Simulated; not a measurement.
**Is this Li3C8 stable against decomposition?**

Computed with an electronic-structure code, DFT PBE, scalar-relativistic, plane waves, PAW. Settings: cutoff 420 eV, Γ-centred meshes spaced at most about 0.3 Å⁻¹, and about 0.25 Å⁻¹ or finer for metals (2π included), Gaussian smearing. No spin polarisation.

Formation energies are uncorrected and refer to the elements' standard structures at the same level.

These are static total energies at zero pressure. In Li3C8 P6/mmm, LiC6 P6/mmm an odd number of electrons in the primitive cell allows no gap without spin; a larger cell or a magnetic state could open one. The reference form of C is held partly by dispersion forces, which this level lacks.

The competitors are the elements and 3 reference phases of this chemical system (from databases or known types: LiC, LiC12, LiC6), relaxed at the same level; other known phases may be missing.

The candidate was reached from: Li between graphite sheets, stage 1.

```cif
data_structure
_symmetry_space_group_name_H-M 'P 1'
_symmetry_Int_Tables_number 1
_cell_length_a 5.0999
_cell_length_b 5.0999
_cell_length_c 3.5690
_cell_angle_alpha 90.000
_cell_angle_beta 90.000
_cell_angle_gamma 120.000
_cell_volume 80.39
loop_
_atom_site_label
_atom_site_type_symbol
_atom_site_fract_x
_atom_site_fract_y
_atom_site_fract_z
_atom_site_occupancy
Li1 Li 0.50000 0.50000 0.50000 1
Li2 Li 0.00000 0.50000 0.50000 1
Li3 Li 0.50000 0.00000 0.50000 1
C1 C 0.33333 0.66667 0.00000 1
C2 C 0.33142 0.16571 0.00000 1
C3 C 0.83429 0.66858 0.00000 1
C4 C 0.83429 0.16571 0.00000 1
C5 C 0.16571 0.83429 0.00000 1
C6 C 0.16571 0.33142 0.00000 1
C7 C 0.66858 0.83429 0.00000 1
C8 C 0.66667 0.33333 0.00000 1
```

Question: Into what would it decompose?

Answer: Its formation energy is 0.102 eV/atom. The lowest competing mixture at this composition is this:

```json
{"phase": "Li", "space group": "-", "source": "element", "share of atoms": "0.1515", "ΔE_f (eV/atom)": "-0.0036"}
{"phase": "LiC6", "space group": "P6/mmm (No. 191)", "source": "Materials Project", "share of atoms": "0.8485", "ΔE_f (eV/atom)": "-0.009"}
```

The lowest database cell of Li (-0.0036) lies slightly below the reference, hence the non-zero entry.

The mixture lies at -0.008 eV/atom, and the candidate lies 110 meV/atom above it. The candidate matches no cell in the subsets of the Crystallography Open Database and the Materials Project at hand. It is metastable at best. Whether it is a true minimum wasn't tested by phonons. It holds C–C nets (shortest 1.46 Å).
